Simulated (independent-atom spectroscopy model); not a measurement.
Calculated: angle-resolved photoelectron peak ratio of a uniform film on a substrate, with effective attenuation lengths from TPP-2M inelastic mean free paths (nominal band gaps) corrected for elastic scattering by the single-scattering albedo, Dirac-Hartree-Slater cross sections, magic-angle geometry in the dipole approximation. Angles are from the surface normal. Film Hf (12.78 g/cm³) on GaN (6.15 g/cm³), photon energy 9251.7 eV, peaks Hf 3p3/2 (film) and Ga 2s (substrate).

Attenuation lengths: 8.44 nm for the film peak in the film, 9.31 nm for the substrate peak in the film and 9.61 nm in the substrate.

**Question.** The model is R = R∞·[1 − exp(−d/(L_f cos θ))]/exp(−d/(L_s cos θ)), with L_f and L_s the lengths of the film and substrate peaks in the film, and R∞ = 3.147 the ratio of the two bulk signals. How thick is the film?

```csv
emission angle (°),film/substrate ratio
0,0.152
10,0.154
20,0.162
30,0.176
40,0.200
45,0.217
50,0.239
55,0.269
```

**Answer.** d = 0.40 nm. At normal emission 1 − exp(−d/L_f) = 0.0463 and exp(−d/L_s) = 0.958, which gives R ≈ 0.152.
